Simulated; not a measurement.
Data:

CaTiO₃:
```yaml
crystal:
  lattice:
    - [2.69975, 1.55870, 4.44273]
    - [-2.69975, 1.55870, 4.44273]
    - [0.00000, -3.11740, 4.44273]
  atoms:
    - { symbol: Ca, position: [0.27614, 0.27614, 0.27614] }
    - { symbol: Ca, position: [0.77614, 0.77614, 0.77614] }
    - { symbol: Ti, position: [0.01619, 0.01619, 0.01619] }
    - { symbol: Ti, position: [0.51619, 0.51619, 0.51619] }
    - { symbol: O, position: [0.74850, 0.18288, 0.32659] }
    - { symbol: O, position: [0.32659, 0.74850, 0.18288] }
    - { symbol: O, position: [0.18288, 0.32659, 0.74850] }
    - { symbol: O, position: [0.82659, 0.68288, 0.24850] }
    - { symbol: O, position: [0.24850, 0.82659, 0.68288] }
    - { symbol: O, position: [0.68288, 0.24850, 0.82659] }
```

This is the PBEsol-relaxed structure. Tensor components refer to the Cartesian frame of this cell.

### Question
All from DFT-PBEsol with PAW potentials, unless another level is named. Estimate the smallest direct gap on the standard path.

### Answer
2.95 eV.

### Question
Give the electron effective mass, band 1 of 2 at the edge.

### Answer
6.3 along x, 0.95 along z (mₑ).

### Question
Predict the hole effective mass.

### Answer
2.1, 4.0, 5.6 mₑ (principal values).

### Question
Predict the valence-band maximum.

### Answer
at F.

Space group R3c. The start of the workflow was typed in or built on a structure type; neither database checked (COD, Materials Project) lists it. COD files the formula under space group No. 11, 62, 65, 140, 221. Whether it is the stable phase at ambient conditions was not checked. The cell was relaxed with PBEsol under the symmetry of its start; whether a distortion lowers the energy is not shown. The workflow began spin-polarised and lost its moments.

Potentials: the earlier of the program's two PAW sets. The files were generated under PBE; for other functionals the program regenerates the frozen cores, and for LDA and PBEsol the local potential too.
